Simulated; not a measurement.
Relaxed-ion elastic tensor of AlN (rock salt, Fm-3m) in GPa (Voigt order), DFT-PBEsol with PAW potentials; density 4.11 g/cm³, 8.27 Å³ per atom.

```tsv
	1	2	3	4	5	6
1	453	168	168	0.0	0.0	0.0
2	168	453	168	0.0	0.0	0.0
3	168	168	453	0.0	0.0	0.0
4	0.0	0.0	0.0	312	0.0	0.0
5	0.0	0.0	0.0	0.0	312	0.0
6	0.0	0.0	0.0	0.0	0.0	312
```

Question: Is the crystal mechanically stable?

Answer: Yes: the smallest eigenvalue of C is 286 GPa.

Question: Work out the Voigt, Reuss and Hill averages.

Answer: K_V = 263, K_R = 263, K_H = 263; G_V = 244, G_R = 212, G_H = 228 GPa.

Question: Give Young's modulus, Poisson's ratio, Pugh's ratio and the universal anisotropy index.

Answer: E = 9KG/(3K + G) = 530 GPa; ν = 0.16; K/G = 1.15 (brittle by the Pugh limit of 1.75); A_U = 5G_V/G_R + K_V/K_R − 6 = 0.77.

Question: Estimate the sound speeds and the Debye temperature.

Answer: v_l = √((K + 4G/3)/ρ) = 11700 m/s, v_t = √(G/ρ) = 7440 m/s, mean 8190 m/s; Θ = (h/k)(3n/4πV)^(1/3) v_m = 1210 K.

Question: Give the Zener ratio and Young's modulus along [100], [110] and [111].

Answer: A = 2C44/(C11 − C12) = 2.18; 1/E = S11 − 2(S11 − S12 − S44/2)Γ with Γ = 0, 1/4, 1/3 gives 363, 553, 670 GPa.

This is a known high-pressure phase of the composition, computed here at zero pressure and temperature. The cell was relaxed with PBEsol under the symmetry of its start; phonons on a q-mesh show no instability.

Potentials: the later of the program's two PAW sets.
